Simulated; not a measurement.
# Equation of state of KClO₂ and its gap

A database entry relaxed whole under r2SCAN (Cmcm):

```
CELL_PARAMETERS angstrom
3.07401 -3.16441 0.00000
3.07401 3.16441 0.00000
0.00000 0.00000 7.33751
ATOMIC_POSITIONS crystal
K 0.00000 0.00000 0.00000
K 0.00000 0.00000 0.50000
Cl 0.53024 0.46976 0.25000
Cl 0.46976 0.53024 0.75000
O 0.46932 0.11660 0.25000
O 0.53068 0.88340 0.75000
O 0.11660 0.46932 0.75000
O 0.88340 0.53068 0.25000
```

The cell was scaled uniformly, its shape held, and the atoms relaxed at each volume with plane-wave PAW DFT (r2SCAN, 500 eV, 6×6×4 Γ-centred mesh, fermi-dirac occupations of width 0.020 eV; no spin, no spin-orbit coupling). One row is withheld.

```
volume (Å³/atom)  energy over the lowest (meV/atom)  pressure (GPa)  gap over mesh and path (eV)
          16.773                                5.7            1.83                        2.476
          17.130                                2.4            1.13                        2.535
          17.487                                0.6            0.54                        2.588
          17.844                                0.0            0.01                        2.643
          18.201                                  ?               ?                            ?
          18.557                                2.0           -0.87                        2.734
          18.914                                4.4           -1.23                        2.776
```

Question: Fit the pressures of the other rows to the third-order Birch-Murnaghan form.

Answer: With f = [(V₀/V)^(2/3) − 1]/2 and P = 3B₀f(1 + 2f)^(5/2)[1 + 3(B₀′ − 4)f/2], least squares gives V₀ = 17.85 Å³ an atom, B₀ = 24.8 GPa and B₀′ = 5.5; the rows miss the fit by less than 0.01 GPa. The slope of the energies differs from these pressures by less than 0.05 GPa.

Question: How does the gap move with volume?

Answer: A parabola in ln(V/V₀) through the other rows has the slope dE_g/d ln V = +2.5 eV at V₀, so by B₀ the gap moves by -100 meV a GPa at this fixed shape: it narrows under pressure.

Question: What does the withheld row hold?

Answer: The fit gives -0.46 GPa at 18.201 Å³; the run gave -0.47 GPa and 0.5 meV an atom. Its gap is 2.689 eV, against 2.689 eV from the parabola.

Caveats: the shape of the cell was held, so B₀ is an upper bound where the axes differ in stiffness; 0 K, fixed nuclei; the symmetry was kept, and this need not be the phase that is stable at 0 K; one mesh for all volumes; r2SCAN gaps lie as a rule under measured ones; the slope of the gap can be off by tens of per cent, more where shallow d levels or spin-orbit coupling act on the edges; pressure is positive in compression.

Run times: 8 timed runs behind this (inputs of 8 atoms) took 31 to 56 s of wall time each (median 50 s), on 2 threads of Intel Xeon Platinum 8375C (Ice Lake). Launch command: `dft run input.yaml --threads 2 --pin off --max-ram 5632MiB --backend cpu --events-out ev --progress --plain --runs-dir out`. The hosts were shared with other jobs. The program was a development build.
